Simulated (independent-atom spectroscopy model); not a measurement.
## Sr₂VWO₆: microprobe k-ratios

Material: Sr₂VWO₆, density 6.362 g/cm³ (from a DFT-relaxed cell). Simulated microprobe data: single-scattering Monte Carlo (8000 tracks, Dirac elastic cross sections, Joy-Luo stopping), k-ratios against notional pure-element standards, absorption on the way out, no fluorescence or Coster-Kronig feeding. H to Be give no line. Absorption of lines under 1 keV comes from tables that are poor there, so their k-ratios are uncertain by tens of per cent; lines near an edge of the matrix are ill-defined too.

Input settings:

```yaml
task: "epma"
elements: ["Sr", "V", "W", "O"]
counts: [2, 1, 1, 6]
density: 6.362   # g/cm^3
beam_energy: 20.0   # keV
take_off_angle: 52.5   # deg
```

Beam 20 keV at normal incidence, take-off angle 52.5°.

```tsv
line	mass share (%)	k-ratio	k / mass fraction	escaping fraction	mean depth (nm)
Sr Lα	34.6	0.316	0.91	0.71	460
V Kα	10.1	0.0957	0.95	0.89	400
W Lα	36.3	0.305	0.84	0.97	320
O Kα	19.0	0.0525	0.28	0.13	490
```

Run: 0.99 s of CPU time on 1 thread of Intel(R) Xeon(R) Processor @ 2.60GHz (shared host), peak memory 0.87 GiB. The time includes the standards where they had not yet been cached.
